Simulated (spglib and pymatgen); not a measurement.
## La$_{3}$In in Pm-3m

```cif
data_InLa3
_chemical_formula_sum 'La3 In1'
_space_group_name_H-M_alt 'Pm-3m'
_space_group_IT_number 221
_space_group_name_Hall '-P 4 2 3'
_cell_length_a 5.09228
_cell_length_b 5.09228
_cell_length_c 5.09228
_cell_angle_alpha 90.000
_cell_angle_beta 90.000
_cell_angle_gamma 90.000
loop_
_atom_site_label
_atom_site_type_symbol
_atom_site_symmetry_multiplicity
_atom_site_Wyckoff_symbol
_atom_site_fract_x
_atom_site_fract_y
_atom_site_fract_z
_atom_site_occupancy
La1 La 3 c 0.00000 0.50000 0.50000 1
In1 In 1 a 0.00000 0.00000 0.00000 1
```

Problem. Describe the stacking of atomic layers parallel to (001) and the surface mesh of an ideal cut.

Solution. Surface mesh 5.092 Å × 5.092 Å, angle 90.0°, area 25.93 Å². The stacking repeats (up to a lateral shift) every 5.092 Å. Layers (atoms within 0.1 Å grouped), per mesh:

```csv
layer,height (Å),atoms,gap to next (Å)
1,0.00,La2,2.55
2,2.55,In La,2.55
```

Structure: Materials Project mp-20909, relaxed with DFT. Worked out with spglib and pymatgen to 0.01 Å.
